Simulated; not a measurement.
Input and command of a calculation (plane waves; scalar-relativistic PAW potentials unless the input names others):

```yaml
crystal:
  lattice:
    - [-3.0649423335, 3.0649423335, 3.0649423335]
    - [3.0649423335, -3.0649423335, 3.0649423335]
    - [3.0649423335, 3.0649423335, -3.0649423335]
  atoms:
    - { symbol: Al, position: [0.0, 0.5, 0.5] }
    - { symbol: Al, position: [0.5, 0.0, 0.5] }
    - { symbol: Al, position: [0.5, 0.5, 0.0] }
    - { symbol: Si, position: [0.0, 0.0, 0.0] }
    - { symbol: Pd, position: [0.5, 0.5, 0.5] }
    - { symbol: Pd, position: [0.5, 0.0, 0.0] }
    - { symbol: Pd, position: [0.0, 0.0, 0.5] }
    - { symbol: Pd, position: [0.0, 0.5, 0.0] }
basis:
  ecutwfc: 420
kpoints:
  mp_grid: { grid: [10, 10, 10] }
hamiltonian:
  xc: pbe
scf:
  occupations: { method: fermi_dirac, width: 0.3 }
  n_extra_bands: 0
  max_iter: 80
output:
  forces: true
  eigenvalues: true
  stress: true
```

```bash
dft run input.yaml --threads 1 --pin off --max-ram 2560MiB --backend cpu --events-out ev --progress --plain --runs-dir out
```

Question: What will the program do with this input?

Answer: The program refuses it, because of too few bands (scf.n_extra_bands: not typed → 0). Also changed, but not at fault: scf.occupations: {"method": "gaussian", "width": 0.1} → {"method": "fermi_dirac", "width": 0.3}. With the sound run's settings it is accepted.

Abridged log:
```
Error: inconsistent input (scf.n_extra_bands, scf.occupations.method): n_bands = 43 leaves no empty band above the 43 bands per channel that the deck's 85 electrons occupy, and the occupations search for the Fermi level (a smearing at a finite width, or tetrahedra): a level found among occupied bands alone can fill a metal as an insulator; raise scf.n_extra_bands until at least 44 bands are solved (omitted, it auto-derives to 55) (see scf.n_extra_bands in the input reference)
```